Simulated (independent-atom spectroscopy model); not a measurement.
**X-ray reflectivity of Cr / LiF / InP**

Model calculation of the specular X-ray reflectivity by Parratt recursion with Névot-Croce roughness and Henke factors; no beam divergence or background; θ is the grazing angle of incidence, not 2θ. Photon energy 17479.3 eV; layers from the top.

```csv
layer,density (g/cm³),thickness (nm),roughness of its top (nm)
Cr,6.76,2.25,0.75
LiF,2.5,13.8,0.37
InP,4.81,substrate,0.93
```

(θ (°), log₁₀ R): (0.080, -0.01), (0.110, -0.03), (0.140, -0.37), (0.170, -0.93), (0.200, -1.74), (0.230, -1.62), (0.260, -1.58), (0.290, -1.85), (0.320, -2.22), (0.350, -2.26), (0.380, -2.26), (0.410, -2.45), (0.440, -2.74), (0.470, -2.90), (0.500, -2.93), (0.530, -3.07), (0.560, -3.32), (0.590, -3.56), (0.620, -3.68), (0.650, -3.79), (0.680, -4.01), (0.710, -4.29), (0.740, -4.52), (0.770, -4.65), (0.800, -4.80), (0.830, -4.98), (0.860, -5.17), (0.890, -5.28), (0.920, -5.31), (0.950, -5.33), (0.980, -5.37), (1.010, -5.42), (1.040, -5.47), (1.070, -5.51), (1.100, -5.55), (1.130, -5.61), (1.160, -5.69), (1.190, -5.76), (1.220, -5.83), (1.250, -5.91)

The reflectivity stays below one half from 0.14° on. Away from its ends the grid shows 1 minimum deeper than 0.02 in log₁₀ R, and log₁₀ R is -5.9 at 1.25°.
